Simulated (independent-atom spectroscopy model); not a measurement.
Simulated: specular X-ray reflectivity by Parratt recursion with Névot-Croce roughness and Henke factors; no beam divergence or background; θ is the grazing angle of incidence, not 2θ. Photon energy 17479.3 eV (λ = 0.7093 Å).

**Question.** A film of SnO₂ lies on SrTiO₃ (density 5.12 g/cm³, roughness 0.5 nm). What thickness, density and surface roughness give this curve?

```
θ (°)  log₁₀ R
 0.07    -0.01
 0.09    -0.01
 0.11    -0.02
 0.13    -0.03
 0.15    -0.18
 0.17    -0.81
 0.19    -1.41
 0.21    -1.50
 0.23    -1.69
 0.25    -2.04
 0.27    -2.34
 0.29    -2.40
 0.31    -2.45
 0.33    -2.63
 0.35    -2.93
 0.37    -3.16
 0.39    -3.17
 0.41    -3.18
 0.43    -3.33
 0.45    -3.60
 0.47    -3.87
 0.49    -3.89
 0.51    -3.85
 0.53    -3.94
 0.55    -4.18
 0.57    -4.52
 0.59    -4.62
 0.61    -4.52
 0.63    -4.53
 0.65    -4.72
 0.67    -5.09
 0.69    -5.40
 0.71    -5.26
 0.73    -5.16
 0.75    -5.25
 0.77    -5.58
 0.79    -6.12
 0.81    -6.15
 0.83    -5.86
 0.85    -5.83
```

**Answer.** The curve was made with thickness 18.1 nm, density 5.98 g/cm³ and roughness 0.82 nm. In a fit the fringe spacing fixes the thickness, the fringe contrast, and the critical angle where the film's is the higher one, the density, and the decay at high angle the roughness. Three successive clear minima on this grid, from 0.59° to 0.81°, give λ/(2Δsin θ) ≈ 18 nm without a refraction correction.
